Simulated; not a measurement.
**How far is this ZnCdTeS4 from the hull?**

These are results of DFT PBE, scalar-relativistic, plane waves, PAW, not measurements. All cells share a 420 eV cutoff and Γ-centred k meshes spaced about 0.3 Å⁻¹ or finer (0.25 for metals, 2π included). No spin polarisation.

Energies over the elements count from the elements' standard structures at the same level, with no fitted energy shifts.

Temperature and zero-point effects are left out. These runs have no spin–orbit coupling, which can matter for Te. The reference forms of S and Te are held partly by dispersion forces, which this level lacks.

The competitors are the elements and 15 reference phases of this chemical system (from databases or known types, among them Cd2S, Cd2TeS, CdS, CdS2, CdTe, CdTe2, Zn3Cd, Zn3CdS4), relaxed at the same level; other known phases may be missing.

The candidate was reached from: a cell proposed by chemical analogy.

```cif
data_structure
_symmetry_space_group_name_H-M 'Imma'
_symmetry_Int_Tables_number 74
_cell_length_a 7.6237
_cell_length_b 7.6694
_cell_length_c 11.0472
_cell_angle_alpha 90.000
_cell_angle_beta 90.000
_cell_angle_gamma 90.000
_cell_volume 645.93
loop_
_atom_site_label
_atom_site_type_symbol
_atom_site_symmetry_multiplicity
_atom_site_Wyckoff_symbol
_atom_site_fract_x
_atom_site_fract_y
_atom_site_fract_z
_atom_site_occupancy
Zn1 Zn 4 e 0.00000 0.75000 0.64769 1
Cd1 Cd 4 d 0.25000 0.25000 0.75000 1
Te1 Te 4 a 0.00000 0.00000 0.00000 1
S1 S 8 h 0.00000 0.00921 0.75789 1
S2 S 8 i 0.25187 0.75000 0.99810 1
```

The lowest competing mixture at this composition:

```tsv
phase	space group	source	share of atoms	ΔE_f (eV/atom)
Te	-	element	0.1429	0.000
S	-	element	0.2857	-0.0011
CdS	P6_3mc (No. 186)	COD	0.2857	-0.660
ZnS	F-43m (No. 216)	COD	0.2857	-0.822
```

The lowest database cell of S (-0.0011) lies slightly below the reference, hence the non-zero entry.

**Question.** What are the hull's energy here, the candidate's formation energy and its margin?

**Answer.** The hull lies at -0.424 eV/atom, the weighted sum of the last column. The candidate has -0.294 eV/atom, which is 130 meV/atom above it. The candidate matches no cell in the subsets of the Crystallography Open Database and the Materials Project at hand. It is metastable at best. Phonons aren't part of this comparison.
